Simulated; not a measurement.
The numbers come from plane-wave PAW DFT: r2SCAN, no spin polarisation, 500 eV, 8×8×8 Γ-centred k points, fermi-dirac occupations (width 0.1 eV). Nothing was relaxed.

Computed maps in the lattice plane spanned by b (left to right, 4.95 Å, 15 points from zero) and c (bottom to top, 4.95 Å, 15 points from zero), 60° apart, at height 0.625 along a. The fields are smooth PAW ones with compensation charges, not the true ones near nuclei.

Valence density. Digits on a logarithmic scale: 0 up to 0.03 e/Å³, each further digit a factor of 1.6, 9 from 1.3 e/Å³ up:
```
555555556678765
665555566666666
997655689866667
999866699997668
999986699999667
999997689999866
799997668999966
569997666899865
555666666666655
555556677766555
555555699986555
555555699998655
544555599999755
554555569999965
555555557999965
```

Task: The cell is ZrV2. Which atoms lie within 0.2 Å of this plane, and where (fractions of b and c)?

Result: V at (0.62, 0.62), V at (0.62, 0.12), V at (0.12, 0.62). The whole cell:
```yaml
crystal:
  lattice:
    - [0.00000, 3.50240, 3.50240]
    - [3.50240, 0.00000, 3.50240]
    - [3.50240, 3.50240, 0.00000]
  atoms:
    - { symbol: V, position: [0.62500, 0.62500, 0.62500] }
    - { symbol: V, position: [0.12500, 0.62500, 0.62500] }
    - { symbol: V, position: [0.62500, 0.62500, 0.12500] }
    - { symbol: V, position: [0.62500, 0.12500, 0.62500] }
    - { symbol: Zr, position: [0.00000, 0.00000, 0.00000] }
    - { symbol: Zr, position: [0.25000, 0.25000, 0.25000] }
```

Origin: a known structure type with other elements, at an estimated volume, so it need not be a known compound. Caveats: no spin polarisation, so a magnetic state may lie lower; atoms or cell far from equilibrium.

Run time: the run behind this (6 atoms in its input) took 37 s (wall time) on one thread (processor not recorded). The program was a development build.
